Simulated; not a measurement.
# Is this Zr₄B stable against decomposition?

Theory: DFT PBE, scalar-relativistic, plane waves, PAW. All cells share a 420 eV cutoff and Γ-centred k meshes spaced at most about 0.3 Å⁻¹ (about 0.25 or finer for metals, 2π included). No spin polarisation.

The zero of energy is the elements' standard structures at the same level; no fitted shifts are applied.

These are static total energies at zero pressure.

The competitors are the elements and 3 reference phases of this chemical system (from databases or known types: ZrB, ZrB12, ZrB2), relaxed at the same level; other known phases may be missing.

The candidate was reached from: random cell.

```yaml
crystal:
  lattice:
    - [-2.95310, 2.95310, 2.95310]
    - [2.95310, -2.95310, 2.95310]
    - [2.95310, 2.95310, -2.95310]
  atoms:
    - { symbol: Zr, position: [0.50000, 0.50000, 0.50000] }
    - { symbol: Zr, position: [0.00000, 0.00000, 0.50000] }
    - { symbol: Zr, position: [0.00000, 0.50000, 0.00000] }
    - { symbol: Zr, position: [0.50000, 0.00000, 0.00000] }
    - { symbol: B, position: [0.00000, 0.00000, 0.00000] }
```

Problem. Into what would it decompose?

Solution. Its formation energy is 0.304 eV/atom. The lowest competing mixture at this composition is this:

```
phase       space group             source  share of atoms  ΔE_f (eV/atom)
   Zr                 -            element          0.7000         -0.0009
 ZrB2  P6/mmm (No. 191)  Materials Project          0.3000          -1.019
```

The lowest database cell of Zr (-0.0009) lies slightly below the reference, hence the non-zero entry.

The mixture lies at -0.306 eV/atom, and the candidate lies 0.61 eV/atom above it. The candidate matches no cell in the subsets of the Crystallography Open Database and the Materials Project at hand. A phase this far over the hull is unlikely to be made.
